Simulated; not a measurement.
Input:

hypothetical GaAs (rock salt)

```xyz
2
Lattice="0.0000 2.6648 2.6648 2.6648 0.0000 2.6648 2.6648 2.6648 0.0000" Properties=species:S:1:pos:R:3 pbc="T T T"
As     0.0000     0.0000     0.0000
Ga     2.6648     2.6648     2.6648
```

The volume is varied about the relaxed value V₀ at fixed cell shape. Symmetry pins the atoms to their sites.

These are r2SCAN (plane waves to 500 eV, PAW, scalar-relativistic) values and carry that method's errors. k mesh 16×16×16 (Γ-centred), Fermi-Dirac smearing 0.05 eV. The energy includes the smearing's −TS. Compression counts positive. GaAs was placed on the rocksalt prototype; in this space group it isn't among the measured cells at hand, so it is a hypothetical phase, unless it forms under other conditions; the measured ambient cells at hand have space group No. 216. GaAs was relaxed with its symmetry unable to fall. The zero of ΔE is the relaxed starting cell.

The scan covers V/V₀ from 0.940 to 1.060 in 13 points.

**Question.** What bulk modulus B₀ follows from a third-order Birch-Murnaghan fit?

**Answer.** 82.2 GPa.

**Question.** What is the fitted pressure derivative B₀′?

**Answer.** 4.7.

(A scan under strain: stresses follow from slopes of the energy per volume, elastic moduli from its curvatures.)
